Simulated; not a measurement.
CoF₂:
```cif
data_Co2F4
_chemical_formula_sum 'Co2 F4'
_space_group_name_H-M_alt 'P 1'
_space_group_IT_number 1
_cell_length_a 4.73495
_cell_length_b 4.73495
_cell_length_c 3.21355
_cell_angle_alpha 90.000
_cell_angle_beta 90.000
_cell_angle_gamma 90.000
loop_
_space_group_symop_operation_xyz
  'x, y, z'
loop_
_atom_site_label
_atom_site_type_symbol
_atom_site_fract_x
_atom_site_fract_y
_atom_site_fract_z
_atom_site_occupancy
Co1 Co 0.00000 0.00000 0.00000 1
Co2 Co 0.50000 0.50000 0.50000 1
F1 F 0.30319 0.69681 0.00000 1
F2 F 0.80319 0.80319 0.50000 1
F3 F 0.69681 0.30319 0.00000 1
F4 F 0.19681 0.19681 0.50000 1
```
Starting moments (μB, in the order of the atoms Co Co F F F F): 2.7 -2.7 0.0 0.0 0.0 0.0.

Relaxed with PBE.

Which orbitals make up the states near the band edges in DFT-PBE with PAW potentials?

Top 1 eV of the valence band: Co 3d 93 %, F 2p 7 %. Bottom 1 eV of the conduction band: Co 3d 94 %, F 2p 5 %. Projections are on Löwdin-orthogonalised atomic valence shells; empty p or d shells of many metals are not among them.

Tabulate the density of states.

States/eV per cell of 6 atoms, in 0.25 eV bins, energy from the valence-band maximum.

```
E (eV)  total  F 2p  Co 3d  Co 4s
------  -----  ----  -----  -----
-7.87    0.02  0.02   0.00   0.00
-7.62    0.56  0.45   0.04   0.07
-7.37    2.33  1.85   0.24   0.23
-7.12    4.97  4.11   0.35   0.44
-6.87    4.23  3.54   0.32   0.31
-6.62    5.18  4.21   0.75   0.16
-6.37    6.59  5.57   0.82   0.12
-6.12    8.34  6.38   1.79   0.11
-5.87    7.86  6.44   1.24   0.10
-5.62    9.11  7.92   0.99   0.10
-5.37   10.69  9.60   0.92   0.05
-5.12    7.08  6.37   0.61   0.03
-4.87    4.48  3.83   0.61   0.02
-4.62    5.90  5.31   0.54   0.01
-4.37    8.50  7.93   0.52   0.01
-4.12    8.18  7.92   0.23   0.00
-3.87    1.82  1.80   0.02   0.00
-3.62    0.14  0.14   0.00   0.00
-3.37    0.00  0.00   0.00   0.00
-3.12    0.00  0.00   0.00   0.00
-2.87    4.32  0.82   3.50   0.00
-2.62    3.66  0.85   2.80   0.00
-2.37    0.02  0.00   0.01   0.00
-2.12    0.10  0.01   0.09   0.00
-1.87    8.89  0.64   8.12   0.04
-1.62   12.79  1.59  11.05   0.04
-1.37    8.25  1.92   6.21   0.01
-1.12    1.97  0.54   1.41   0.00
-0.87    0.00  0.00   0.00   0.00
-0.62    0.00  0.00   0.00   0.00
-0.37    3.41  0.17   3.18   0.04
-0.12   12.59  0.88  11.65   0.02
0.13     0.00  0.00   0.00   0.00
0.38     0.00  0.00   0.00   0.00
0.63     5.28  0.24   5.02   0.00
0.88     2.72  0.17   2.55   0.00
1.13     0.00  0.00   0.00   0.00
1.38     0.00  0.00   0.00   0.00
1.63     3.61  0.30   3.15   0.06
1.88     9.92  1.18   8.51   0.06
2.13     2.47  0.36   2.09   0.01
2.38     0.00  0.00   0.00   0.00
2.63     0.08  0.00   0.00   0.06
2.88     0.12  0.01   0.00   0.09
3.13     0.17  0.01   0.00   0.13
3.38     0.21  0.02   0.00   0.16
3.63     0.26  0.02   0.00   0.19
3.88     0.31  0.03   0.01   0.23
4.13     0.35  0.04   0.01   0.26
4.38     0.42  0.05   0.01   0.31
4.63     0.52  0.06   0.01   0.38
4.88     0.52  0.06   0.01   0.38
5.13     0.52  0.06   0.01   0.38
5.38     0.62  0.08   0.01   0.45
```

Space group P4_2/mnm (rutile). The workflow started from an entry of the Crystallography Open Database (COD). Whether it is the stable phase at ambient conditions was not checked. The cell was relaxed with PBE under the symmetry of its start, as lowered by the spin order; whether a distortion lowers the energy is not shown. Magnetic state: antiferromagnetic, chosen from 5 collinear starts compared on coarse meshes (ties went to the first, and starts can fall back to one state), not a proven ground state. No Hubbard U is applied.

Potentials: the later of the program's two PAW sets.
